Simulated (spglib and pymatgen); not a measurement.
# K₂S in Fm-3m

Space group Fm-3m (No. 225); a = b = c = 7.4139 Å, α = β = γ = 90.00°

```
atom  site  symmetry       x       y       z
----  ----  --------  ------  ------  ------
K       8c      -43m  0.2500  0.2500  0.2500
S       4a      m-3m  0.0000  0.0000  0.0000
```

**Question.** Do the factor-group analysis of the Γ-point phonons.

**Answer.** Point group m-3m, 3 atoms in the primitive cell, 9 modes. Γ = T2g + 2T1u. Acoustic: T1u. IR active: T1u. Raman active: T2g. Silent: none. (Labels as in phonopy's character tables, standard setting.)

Structure: Materials Project mp-1022, relaxed with DFT. (spglib and pymatgen; tolerance 0.01 Å.)
